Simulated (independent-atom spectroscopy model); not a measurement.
## Data sheet for MgMn₂B₂O₆ from an independent-atom model

Density 3.375 g/cm³ (from a DFT-relaxed cell); formula mass 252 g/mol; mass fractions Mg 9.7 %, Mn 43.6 %, B 8.6 %, O 38.1 %.

**Photoelectron survey.** Simulated without chemical shifts from Dirac-Slater cross sections, dipole angular factors and TPP-2M paths; analyser transmission is flat. The TPP-2M gap parameter is set to 0, which shortens the paths if the solid is an insulator. Listed are full shells bound by more than 14 eV, with kinetic energy above 150 eV and area above 1 % of the strongest (a doublet is listed only if both partners pass the cuts on binding and kinetic energy, and then whole if its stronger partner passes 1 %); Auger lines and the 2s levels of N, O and F are left out, and shallow levels are bands in real solids.

Conditions: photon energy 1486.7 eV, 45° between source and analyser.

| binding energy (eV) | assignment | relative intensity |
| --- | --- | --- |
| 47.2 | Mn 3p | 23.8 |
| 49.3 | Mg 2p | 3.0 |
| 82.3 | Mn 3s | 10.2 |
| 88.6 | Mg 2s | 4.4 |
| 188.0 | B 1s | 6.9 |
| 532.0 | O 1s | 98.6 |
| 638.7 | Mn 2p3/2 | 100.0 |
| 649.9 | Mn 2p1/2 | 51.4 |
| 769.1 | Mn 2s | 38.9 |
| 1303.0 | Mg 1s | 21.9 |

**X-ray optical constants.** Computed refractive index n = 1 − δ + iβ (Henke tables, independent atoms, no near-edge structure). The attenuation length counts photoabsorption alone, and no critical angle is given where β exceeds 0.3 δ.

```
hν (eV)          δ          β  attenuation length (μm)  critical angle (°)
  91.84  4.286e-02  2.325e-02                   0.0462                   –
   92.2  4.260e-02  2.304e-02                   0.0464                   –
  183.3  1.230e-02  4.219e-03                    0.128                   –
    439  2.424e-03  3.614e-04                    0.622                3.99
    578  1.221e-03  5.243e-04                    0.326                   –
   1740  2.239e-04  3.021e-05                     1.88                1.21
 2293.2  1.290e-04  1.092e-05                     3.94               0.920
 2984.3  7.564e-05  4.056e-06                     8.15               0.705
 6930.3  1.349e-05  8.869e-07                     16.1               0.298
```

The total electron density is 0.969 per Å³.
